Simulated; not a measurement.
Ta$_{2}$CF$_{2}$:
```xyz
5
Lattice="3.1934 0.0000 0.0000 -1.5967 2.7656 0.0000 0.0000 0.0000 36.0000" Properties=species:S:1:pos:R:3 pbc="T T F"
F      0.0000     1.8437    15.5509
Ta     1.5967     0.9219    16.9238
C      0.0000     0.0000    18.0000
Ta     0.0000     1.8437    19.0762
F      1.5967     0.9219    20.4491
```
The layer is periodic in x and y and isolated along z.

Relaxed with r²SCAN+D4.

Question: All from the unnamed program at the r²SCAN+D4 level (PAW), unless another level is named. Give the electronic character.

Answer: metallic.

Question: Next, the work function?

Answer: 3.68 eV.

Question: What about the gap with spin–orbit coupling?

Answer: none.

Space group P-3m1 (M2XT2 MXene (fcc sites)-type). The layer was typed in or built on a layer type; whether it exists free-standing was not checked. The r²SCAN+D4 relaxation kept the symmetry of its start; whether a distortion lowers the energy is not shown. No spin polarisation was allowed. Spin–orbit coupling is left out wherever it is not named.

Potentials: the later of the program's two PAW sets.
